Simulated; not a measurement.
An input (plane waves, PAW) for TiAl3-type ThGe₃ that has something wrong with it:

```yaml
crystal:
  lattice:
    - [-2.1226124672, 2.1226124672, 4.8739227245]
    - [2.1226124672, -2.1226124672, 4.8739227245]
    - [2.1226124672, 2.1226124672, -4.8739227245]
  atoms:
    - { symbol: Th, position: [0.0, 0.0, 0.0] }
    - { symbol: Ge, position: [0.5, 0.5, 0.0] }
    - { symbol: Ge, position: [0.75, 0.25, 0.5] }
    - { symbol: Ge, position: [0.25, 0.75, 0.5] }
basis:
  ecutwfc: "50 eV"
  ecutrho_ratio: 4
kpoints:
  mp_grid: { grid: [12, 12, 12] }
hamiltonian:
  xc: pbe
scf:
  occupations: { method: gaussian, width: 0.05 }
  max_iter: 80
output:
  forces: true
  stress: true
```

Launched as:
```sh
dft run input.yaml --threads 2 --pin off --max-ram 3072MiB --backend cpu --events-out ev --progress --plain --runs-dir out
```

Task: What is wrong with it?

Result: A cutoff far too low. Against the sound input: basis.ecutwfc: 420 → "50 eV" (the cap on iterations is only a precaution).

What the program printed:

```
Warning: basis.ecutwfc = 50 eV is below the records' recommended 420 eV, and the density's cutoff is lower with it unless basis.ecutrho_ratio is high enough to keep the records' density cutoff: compare with a run at a higher cutoff
Warning: basis.ecutrho_ratio = 4 (ecutrho = 200 eV) is below the records' recommended 1680 eV
```

SCF trace (energy estimate counted from the last row):
```tsv
iteration	ΔE (eV)	density residual (eV)
1	-2067.588	2.89e3
2	-15.880	3.83e1
3	-1.250	3.17e0
4	-0.089	2.53e-1
5	-1.4e-03	1.26e-2
6	3.5e-03	1.35e-4
7	3.5e-03	5.30e-6
8	-2.4e-05	7.49e-5
9	-2.1e-05	6.37e-5
10	-3.0e-06	7.85e-6
11	0.000	9.41e-8
```

```
SCF 1 converged in 11 iterations: F = -22969.581555 eV  dr2 = 9.41e-8
SCF converged after 11 iterations
Free energy (F): -22969.581555 eV
E sigma→0 (E₀):  -22969.578891 eV
Entropy (-TS):   -0.005329 eV (-1.332 meV/atom)
Fermi energy:    20.394660 eV
--- Forces (eV/Å), atoms counted from 1 ---
  atom   1  Th     0.00000000     0.00000000     0.00000000
  atom   2  Ge     0.00000000     0.00000000     0.00000000
  atom   3  Ge     0.00000000     0.00000000     0.00000000
  atom   4  Ge     0.00000000     0.00000000     0.00000000
--- Stress (GPa, compression-positive) ---
    -2955.007676       0.000000       0.000000
        0.000000   -2955.007676       0.000000
        0.000000       0.000000   -2892.537876
  P = ⅓ Tr σ = -2934.1844 GPa (-29341.844 kbar)
```

The run converged all the same; its pressure of -2934 GPa shows the fault against the sound run's. Its energy lies 787588 meV/atom from the sound one. It ran for 2.5 s on 2 threads of Arm Neoverse V1, with other jobs on the host, peak memory 0.33 GiB. The run before the change (PBE, 420 eV, 12×12×12 mesh) gave:

| run | P (GPa) | gap on the mesh (eV) | cell moment (μB) | largest force component (eV/Å) |
| --- | --- | --- | --- | --- |
| sound | -0.1 | metal | – | 0.000 |
| spoiled | -2934.2 | metal | – | 0.000 |

This is a trial structure made by placing the elements on a prototype's sites, so it needn't be the stable form.
